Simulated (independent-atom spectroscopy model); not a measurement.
Calculated thin-foil intensities (RBEB ionisation, xraylib yields and rates) for an ideal detector. Only a fixed set of main lines is modelled (Kα, Kβ; from Sc Lℓ, Lη, Lα, Lβ1-4,6,15, Lγ1-3; from Gd Mα and Mβ, which are rough), and Siegbahn partners within 80 eV are merged at their weighted mean. Lines under 0.5 % are left out. Conditions: 200 keV beam, spectrum up to 20 keV.

Task: Every element of the compound shows at least one peak. Which elements are present, and in what ratio?

```tsv
energy (keV)	relative intensity
0.678	0.89
0.776	10.2
0.791	2.9
0.866	0.56
1.686	1.0
1.922	25.4
1.996	10.8
2.068	1.6
2.905	3.7
3.112	1.1
3.286	100.0
3.487	39.2
3.559	10.1
3.608	0.74
3.714	11.0
3.922	4.4
4.160	1.9
6.925	12.2
7.649	1.7
14.933	14.2
16.734	2.3
```

In this model the signal per atom, relative to the largest, is 0.963 for the peak at 6.925, 1.00 for the peak at 1.922, 0.983 for the peak at 3.286.

Result: Y₂In₈Co. Assignments: 0.678 Co Lℓ, 0.776 Co Lα1,2, 0.791 Co Lβ1, 0.866 Co Lβ3,4, 1.686 Y Lℓ, 1.922 Y Lα1,2, 1.996 Y Lβ1, 2.068 Y Lβ3,4, 2.905 In Lℓ, 3.112 In Lη, 3.286 In Lα1,2, 3.487 In Lβ1, 3.559 In Lβ3,4, 3.608 In Lβ6, 3.714 In Lβ2,15, 3.922 In Lγ1, 4.160 In Lγ2,3, 6.925 Co Kα1,2, 7.649 Co Kβ1,3, 14.933 Y Kα1,2, 16.734 Y Kβ1,3. Intensity over signal per atom gives Co 12.2/0.963 ≈ 13, Y 25.4/1.00 ≈ 25, In 100.0/0.983 ≈ 100, in the ratio 1 : 2 : 8.
